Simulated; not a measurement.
An input (plane waves, PAW) for RaTe (antiNiAs structure) that has something wrong with it:

```yaml
crystal:
  lattice:
    - [4.893502542614, 0.0, 0.0]
    - [-2.446751271307, 4.237897515388, 0.0]
    - [0.0, 0.0, 8.67667273]
  atoms:
    - { symbol: Ra, position: [0.3333333333333, 0.6666666666667, 0.25] }
    - { symbol: Ra, position: [0.6666666666667, 0.3333333333333, 0.75] }
    - { symbol: Te, position: [0.0, 0.0, 0.0] }
    - { symbol: Te, position: [0.0, 0.0, 0.5] }
basis:
  ecutwfc: 600
  ecutrho_ratio: 5
kpoints:
  mp_grid: { grid: [1, 1, 1] }
hamiltonian:
  xc: pbesol
scf:
  occupations: { method: gaussian, width: 0.05 }
  max_iter: 100
output:
  forces: true
  stress: true
```

Launched as:
```sh
dft run input.yaml --threads 4 --pin off --max-ram 4096MiB --backend cpu --events-out ev --progress --plain --runs-dir out
```

Q: What is wrong with it?

A: One k-point for a small cell. Against the sound input: kpoints.mp_grid.grid: [6, 6, 4] → [1, 1, 1] (the cap on iterations is only a precaution).

What the program printed:

```
SCF iter   1: F=—  HF=-44177.860933 eV  |F-HF|=—  |Δ(HF+E_count)|=         —  Δρ=4.04e-2  dr2=5.51e0  ethr=3.10e-3  ⟨swp⟩=8.0  Hψ=173  notcnv=0
SCF iter   2: F=—  HF=-44176.144272 eV  |F-HF|=—  |Δ(HF+E_count)|=    1.72e0  Δρ=1.79e-2  dr2=1.12e0  ethr=3.10e-3  ⟨swp⟩=3.0  Hψ=83  notcnv=0  defer=1
SCF iter   3: F=—  HF=-44175.887250 eV  |F-HF|=—  |Δ(HF+E_count)|=   2.57e-1  Δρ=6.19e-3  dr2=1.35e-1  ethr=1.56e-3  ⟨swp⟩=3.0  Hψ=62  notcnv=0  defer=1
SCF iter   4: F=—  HF=-44175.942229 eV  |F-HF|=—  |Δ(HF+E_count)|=   5.50e-2  Δρ=1.49e-3  dr2=7.85e-3  ethr=1.87e-4  ⟨swp⟩=3.0  Hψ=61  notcnv=0  defer=1
SCF iter   5: F=—  HF=-44175.951605 eV  |F-HF|=—  |Δ(HF+E_count)|=   9.38e-3  Δρ=3.78e-4  dr2=3.81e-4  ethr=1.09e-5  ⟨swp⟩=2.0  Hψ=58  notcnv=0  defer=1
SCF iter   6: F=—  HF=-44175.952497 eV  |F-HF|=—  |Δ(HF+E_count)|=   8.92e-4  Δρ=9.81e-5  dr2=2.21e-5  ethr=5.29e-7  ⟨swp⟩=2.0  Hψ=68  notcnv=0  defer=1
SCF iter   7: F=—  HF=-44175.952555 eV  |F-HF|=—  |Δ(HF+E_count)|=   5.87e-5  Δρ=1.79e-5  dr2=7.76e-7  ethr=3.07e-8  ⟨swp⟩=2.0  Hψ=65  notcnv=0  defer=1
SCF iter   8: F=-44175.952557 eV  HF=-44175.952557 eV  |F-HF|=7.89e-8  |Δ(HF+E_count)|=   1.38e-6  Δρ=4.92e-6  dr2=4.49e-8  ethr=2.50e-10  ⟨swp⟩=14.0  Hψ=215  notcnv=0
```

```
SCF 1 converged in 8 iterations: F = -44175.952557 eV  dr2 = 4.49e-8
SCF converged after 8 iterations
Free energy (F): -44175.952557 eV
E sigma→0 (E₀):  -44175.952557 eV
Fermi energy:    9.074734 eV
--- Forces (eV/Å), atoms counted from 1 ---
  atom   1  Ra     0.00000000     0.00000000     0.00000000
  atom   2  Ra     0.00000000     0.00000000     0.00000000
  atom   3  Te     0.00000000     0.00000000     0.00000000
  atom   4  Te     0.00000000     0.00000000     0.00000000
--- Stress (GPa, compression-positive) ---
        9.344076       0.000000       0.000000
        0.000000       9.344076       0.000000
        0.000000       0.000000      -6.700014
  P = ⅓ Tr σ = 3.9960 GPa (39.960 kbar)
```

The run converged all the same, so nothing but a comparison shows the fault. Its energy lies 1069 meV/atom from the sound one. It took of the order of 6 core-seconds on a shared host. The run before the change (PBEsol, 600 eV, 6×6×4 mesh) gave:

| run | P (GPa) | gap on the mesh (eV) | cell moment (μB) | largest force component (eV/Å) |
| --- | --- | --- | --- | --- |
| sound | 0.0 | 1.41 | – | 0.000 |
| spoiled | 4.0 | 1.42 | – | 0.000 |

This is a trial structure: the heavier alkaline earths' oxides and chalcogenides take the rock-salt structure.

Of that run: Semilocal functionals underestimate band gaps, commonly by a third or more.
